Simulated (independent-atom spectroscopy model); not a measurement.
# X-ray fluorescence of Mg₂Al₃CrS₈

Material: Mg₂Al₃CrS₈, density 2.721 g/cm³ (from a DFT-relaxed cell). Calculated with the Sherman equation for a thick sample under monochromatic light: primary fluorescence only, ideal detector. Only a fixed set of main lines is modelled (Kα, Kβ; from Sc Lℓ, Lη, Lα, Lβ1-4,6,15, Lγ1-3; from Gd Mα and Mβ, which are rough), and Siegbahn partners within 80 eV are merged at their weighted mean. Lines under 1 keV or 0.3 % are left out.

Conditions: 12 keV photons, incidence 30°, take-off 60° from the surface.

```tsv
energy (keV)	assignment	relative intensity	depth (μm)
1.487	Al Kα1,2	0.83	2.3
2.307	S Kα1,2	18.8	4.2
2.464	S Kβ1,3	1.4	5.0
5.412	Cr Kα1,2	100.0	12
5.947	Cr Kβ1,3	15.8	14
```

The depth is the 1/e sampling depth of each line in this geometry.

Question: How do the shares of the listed intensity compare with the atomic fractions?

Answer: Cr: 84.6 % of the intensity, 7.1 % of the atoms; S: 14.8 % of the intensity, 57.1 % of the atoms; Al: 0.6 % of the intensity, 21.4 % of the atoms. Excitation, fluorescence yield and absorption in the matrix differ from line to line. No peak is listed for Mg (not excited, outside the range or under the cut).
